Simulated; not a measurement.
A starting guess for ZrSe:

```yaml
crystal:
  lattice:
    - [3.25198, 0.00000, 0.00000]
    - [0.00000, 3.25198, 0.00000]
    - [0.00000, 0.00000, 3.25198]
  atoms:
    - { symbol: Zr, position: [0.00000, 0.00000, 0.00000] }
    - { symbol: Se, position: [0.50000, 0.50000, 0.50000] }
```

Problem. What pressure does plane-wave PAW PBE find here?

Solution. 14.8 GPa.

Problem. Cell and atoms are relaxed under the start's symmetry. What changes?

Solution. The volume grows by 10.3 % and the energy changes by -75 meV/atom; space group Pm-3m. Structure at the end of this first relaxation, on a coarse k-mesh:
```yaml
crystal:
  lattice:
    - [3.36032, 0.00000, 0.00000]
    - [0.00000, 3.36032, 0.00000]
    - [0.00000, 0.00000, 3.36032]
  atoms:
    - { symbol: Zr, position: [0.00000, 0.00000, 0.00000] }
    - { symbol: Se, position: [0.50000, 0.50000, 0.50000] }
```

The cell is a constructed one: a structure type filled with these elements; neither database checked (COD, Materials Project) lists it. Its standing as an ambient phase is unchecked. The PBE relaxation kept the symmetry of its start; whether a distortion lowers the energy is not shown. The run is not spin-polarised.

Potentials: the earlier of the program's two PAW sets.
